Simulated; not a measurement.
**Property card for Hf$_{2}$SiB$_{2}$**

Hf2SiB2:
```
CELL_PARAMETERS angstrom
      3.14499     0.00000     0.00000
     -1.57250     2.72365     0.00000
      0.00000     0.00000     7.67033
ATOMIC_POSITIONS crystal
  Hf 0.33333 0.66667 0.72133
  Hf 0.33333 0.66667 0.27867
  Si 0.00000 0.00000 0.00000
  B  0.00000 0.00000 0.50000
  B  0.66667 0.33333 0.50000
```

Space group P-6m2 (No. 187); conventional cell a = b = 3.1450 Å, c = 7.6703 Å, α = β = 90.00°, γ = 120.00°.

Method: r²SCAN (plane waves, PAW). The cell and atoms are relaxed at this level. Other levels are named where they apply.

**Cell and energy**

- Volume per atom: 13.14 Å³
- Density: 10.28 g/cm³
- Formation energy from the elements (no fitted shifts): -0.83 eV/atom

**Electronic structure**

Electronic character: metallic (no gap)
Density of states at the Fermi level: 0.19 states/eV per atom (mean over ±0.08 eV)
Gap with spin–orbit coupling: none (metallic)

**Mechanics**

* **Bulk modulus (Birch–Murnaghan fit)**: 186 GPa
* **Pressure derivative B′**: 4.0

**Charges**

* **Bader charges**: Hf +1.45, Si -1.07, B -0.94 to -0.89 e

The start of the workflow was typed in or built on a structure type; neither database checked (COD, Materials Project) lists it. Whether it is the stable phase at ambient conditions was not checked. Symmetry was held in the r²SCAN relaxation; whether a distortion lowers the energy is not shown. The run is not spin-polarised. The references are the lowest solids computed at this level, not always the standard phases. Spin–orbit coupling is left out wherever it is not named.

Potentials: the earlier of the program's two PAW sets. The files were generated under PBE; for other functionals the program regenerates the frozen cores, and for LDA and PBEsol the local potential too.
